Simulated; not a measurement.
CsH3O2 in space group Amm2 (No. 38; Pearson symbol oS12) under volume change, DFT-r²SCAN with PAW potentials, shape and atoms relaxed at each volume.

```
V (Å³/atom)  E − E(relaxed) (meV/atom)  P (GPa)  gap on the k-mesh (eV)
-----------  -------------------------  -------  ----------------------
11.649                             8.9     2.74                    5.34
12.033                             3.7     1.65                    5.29
12.417                             0.9     0.74                    5.15
12.801                             0.0     0.00                    4.99
13.185                             0.8    -0.60                    4.84
13.569                             2.8    -1.08                    4.69
13.953                             5.8    -1.43                    4.56
```

Task: What does a third-order Birch–Murnaghan fit give for V₀, B₀ and B′?

Result: V₀ = 12.80 Å³/atom, B₀ = 21.9 GPa, B′ = 6.1.

Task: How does the gap respond to pressure on average over this range, taking a straight line through all seven gaps against ln V and the fitted B₀?

Result: dE_g/d ln V ≈ -4.6 eV, so dE_g/dP = −(dE_g/d ln V)/B₀ ≈ 210 meV/GPa (for the gap sampled on this mesh; the curve is flatter at the most compressed end and steeper around V₀).

The workflow started from a Materials Project entry (that database holds measured and hypothetical structures alike); the Crystallography Open Database copy checked does not list it. COD files the formula under space group No. 141. Whether it is the stable phase at ambient conditions was not checked. The r²SCAN relaxation kept the symmetry of its start; whether a distortion lowers the energy is not shown. Spin–orbit coupling is left out wherever it is not named.

Potentials: the later of the program's two PAW sets.
